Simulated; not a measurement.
Input file for the unnamed code:

Unnamed-code input:
```yaml
crystal:
  lattice:
    - [-1.6104267953, 1.6104267953, 2.5259288505]
    - [1.6104267953, -1.6104267953, 2.5259288505]
    - [1.6104267953, 1.6104267953, -2.5259288505]
  atoms:
    - { symbol: In, position: [0.0, 0.0, 0.0] }
kpoints:
  mp_grid: { grid: [18, 18, 18] }
  band_path:
    path:
      - [[0.0, 0.0, 0.0], [0.0, 0.0, 0.5], [0.25, 0.25, 0.25], [0.0, 0.5, 0.0], [0.0, 0.0, 0.0], [0.5, 0.5, -0.5], [0.3516201328, 0.6483798672, -0.3516201328]]  # Γ-X-P-N-Γ-M-S
      - [[-0.3516201328, 0.3516201328, 0.3516201328], [0.0, 0.0, 0.0]]  # S_0-Γ
      - [[0.0, 0.0, 0.5], [-0.2032402655, 0.2032402655, 0.5]]  # X-R
      - [[0.5, 0.5, -0.2032402655], [0.5, 0.5, -0.5]]  # G-M
    npoints: 12
hamiltonian:
  xc: r2scan
  pseudopotentials: { kind: paw }
scf:
  n_extra_bands: 8
  convergence: { dr2_threshold: 0.0000000001 }
  occupations: { method: gaussian, width: 0.1 }
checkpoint: { write: metal.run }
output:
  forces: true
  stress: true
  eigenvalues: true
  cutoff_correction: 700 eV
  dos:
    e_range: [-15.0, 12.0]
    de: 0.05
    nscf_kmesh: { grid: [27, 27, 27] }
    projected: { site_lists: { cell: [In] } }
```

Output (shortened):

```
Pseudopotentials: kind: paw
Pseudopotential: In, paw, valence charge 13
Functional definition: r2SCAN
Crystal: 1 atoms, lattice volume = 26.204 Å³
Basis set: ecut = 500 eV, 657 PW (Γ), exchange–correlation on 100×100×100 points (64 copies of the dense FFT grid, shifted against one another)
Bands: 15, of which v1, the nominal top of the filled ones, is band 7 counted from 1 (6 counted from 0)
Symmetry: 16 space group operations
Space group: I4/mmm (ITA 139), of the structure as read, at distance tolerance 3.0e-5 Å
k-points: 480 of 5832
PAW frozen core: In, regenerated for the run's functional
Initial wavefunctions: pseudopotential atomic-orbital guess
Eigensolver: davidson
Functional: x = r2scan, c = r2scan; τ floored in thin density (d = 2e-4 eV/Å³)
SCF iter   1: F=—  HF=-5611.816760 eV  |F-HF|=—  |Δ(HF+E_count)|=         —  Δρ=7.92e-3  dr2=8.48e-3  dr2_τ=1.30e-3  ethr=1.77e-3  ⟨swp⟩=5.0  Hψ=40336  notcnv=0  defer=314
all-band conjugate gradients solve this SCF's bands
preconditioner: auto → none
SCF iter   2: F=—  HF=-5611.820806 eV  |F-HF|=—  |Δ(HF+E_count)|=   4.05e-3  Δρ=3.69e-3  dr2=1.85e-3  dr2_τ=7.78e-5  ethr=6.53e-5  ⟨swp⟩=2.9  Hψ=16392  notcnv=0  defer=1530
SCF iter   3: F=—  HF=-5611.820775 eV  |F-HF|=—  |Δ(HF+E_count)|=   3.15e-5  Δρ=3.78e-4  dr2=2.11e-5  dr2_τ=1.18e-6  ethr=1.42e-5  ⟨swp⟩=3.0  Hψ=8786  notcnv=0  defer=1530
SCF iter   4: F=—  HF=-5611.820794 eV  |F-HF|=—  |Δ(HF+E_count)|=   1.91e-5  Δρ=6.71e-5  dr2=9.75e-7  dr2_τ=7.19e-8  ethr=1.62e-7  ⟨swp⟩=2.3  Hψ=7140  notcnv=0  defer=1530
SCF iter   5: F=—  HF=-5611.820794 eV  |F-HF|=—  |Δ(HF+E_count)|=   4.93e-7  Δρ=1.86e-5  dr2=4.53e-8  dr2_τ=3.72e-9  ethr=7.50e-9  ⟨swp⟩=2.1  Hψ=8551  notcnv=0  defer=1530
SCF iter   6: F=—  HF=-5611.820794 eV  |F-HF|=—  |Δ(HF+E_count)|=   8.57e-8  Δρ=3.11e-6  dr2=2.75e-9  dr2_τ=4.15e-11  ethr=3.48e-10  ⟨swp⟩=2.0  Hψ=8752  notcnv=0  defer=1530
SCF iter   7: F=-5611.820794 eV  HF=-5611.820794 eV  |F-HF|=4.46e-11  |Δ(HF+E_count)|=   4.62e-9  Δρ=4.44e-7  dr2=4.61e-11  dr2_τ=2.35e-12  ethr=1.00e-12  ⟨swp⟩=8.7  Hψ=39142  notcnv=0
SCF 1 converged in 7 iterations: F = -5611.820794 eV  dr2 = 4.61e-11
NSCF: frozen V_eff on 112 k-points
NSCF: frozen V_eff on 1470 k-points
SCF converged after 7 iterations
Free energy (F): -5611.820794 eV
Harris-Foulkes:  -5611.820794 eV  (|F-HF|=4.46e-11)
Internal energy: -5611.819169 eV  (E = F + TS)
E sigma→0 (E₀):  -5611.819982 eV
Entropy (-TS):   -0.001626 eV (-1.626 meV/atom)
Estimated correction to a cutoff of 700 eV: -0.000452 eV
Fermi energy:    10.194429 eV
--- Per-component energies (eV) ---
  E_band       = -31.244317
  E_kinetic    = 241.263440
  E_local      = -1078.540747  (includes V_loc(G=0)·N_el)
  E_nonlocal   = 366.583776
  E_hartree    = 423.820502
  E_xc         = -201.499451
  E_vxc        = -107.609903  (∫ρ·V_xc dr)
  E_paw        = -4181.540355  (= ΣΔE_a)
  E_vpaw       = -308.227485  (= ΣTr[D̂ρ^β])
  E_aug_tail   = 0.000008  (compensation charges beyond the density's cutoff)
  E_vtau       = 7.645628  (kinetic-family band-sum trace: ∫τ·v_τ [+ j·A + Jᵃ·Aᵃ] dr)
  E_ewald      = -1182.871887
  E_core_change = 0.965546  (= ΣΔE_core)
  E_smearing   = -0.001626  (= −TS)
  E_closure    = 0.000000  (closes the sum)
  Σ components = -5611.820794   (vs F -5611.820794, Δ=0.00e0)
  [band-id]    e_kinetic+e_local+e_nonlocal+2·e_hartree+e_vxc+e_vpaw+e_augmentation_tail+e_vtau = -31.244279   (vs E_band -31.244317, Δ=3.86e-5)
--- Forces (eV/Å), atoms counted from 1 ---
  atom   1  In     0.00000000     0.00000000     0.00000000
  max |Σ_I F_I| component: 0.0 eV/Å
--- Stress (GPa, compression-positive) ---
       -0.007095       0.000000       0.000000
        0.000000      -0.007095       0.000000
        0.000000       0.000000      -0.002478
  P = ⅓ Tr σ = -0.0056 GPa (-0.056 kbar)
  The stress holds the Pulay correction. Without it, at fixed plane waves, as pw.x and ABINIT print it: P = -0.0249 GPa
  The stress includes an estimate of the error left by incomplete SCF convergence (largest component  0.0000 GPa …
--- Band table (eV; the first three rows and the last of 480) ---
  k-point 0: bands = ["-5.1966", "-5.0374", "-5.0374", "-5.0000", "-4.8395", "0.1654", "21.3223", "21.3223", "21.5940", "22.3802", "24.6638", "24.9806", "24.9806", "25.4588", "27.3654"]
  k-point 1: bands = ["-5.1812", "-5.0454", "-5.0302", "-4.9951", "-4.8463", "0.2667", "20.6038", "20.9132", "20.9577", "21.8623", "25.4684", "25.4789", "25.6779", "25.8980", "27.6872"]
  k-point 2: bands = ["-5.1363", "-5.0683", "-5.0091", "-4.9831", "-4.8653", "0.5720", "19.2864", "19.6575", "20.1211", "20.9563", "25.8687", "25.9162", "27.0809", "27.1198", "27.4886"]
  k-point 479: bands = ["-5.3665", "-5.2243", "-4.7477", "-4.7272", "-4.7272", "6.8633", "7.1379", "15.4816", "15.4816", "18.8726", "19.4230", "33.9305", "35.9142", "35.9142", "36.2046"]
  band table: 15 of 15 bands, residual norms ≤ 1.0e-3 eV
```

Cost: about 60 core-seconds (a rough figure) on shared cores.

The r²SCAN relaxation kept the symmetry of its start. Axis ratios of metals converge slowly with the k-mesh, so a and c are less sure than the volume. Scalar-relativistic: spin–orbit coupling is off unless named, which matters more the heavier the elements.

Potentials: the later of the program's two PAW sets.

The unnamed code is a plane-wave DFT program.
